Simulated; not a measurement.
BeS (zinc blende, F-43m), a = b = c = 4.8375 Å, α = β = γ = 90.00°; the cell used has 2 atoms.

Relaxed with PBEsol.

Decompose the optical modes at the zone centre into irreducible representations, and say which are infrared and Raman allowed.

Point group -43m: Γ_opt = T2. Infrared: T2. Raman: T2.

Assign frequencies (DFPT, DFT-PBEsol with PAW potentials; without the LO–TO term).

T2 577 cm⁻¹.

Symmetry was held in the PBEsol relaxation; phonons on a q-mesh show no instability.

Potentials: the earlier of the program's two PAW sets. The files were generated under PBE; for other functionals the program regenerates the frozen cores, and for LDA and PBEsol the local potential too.
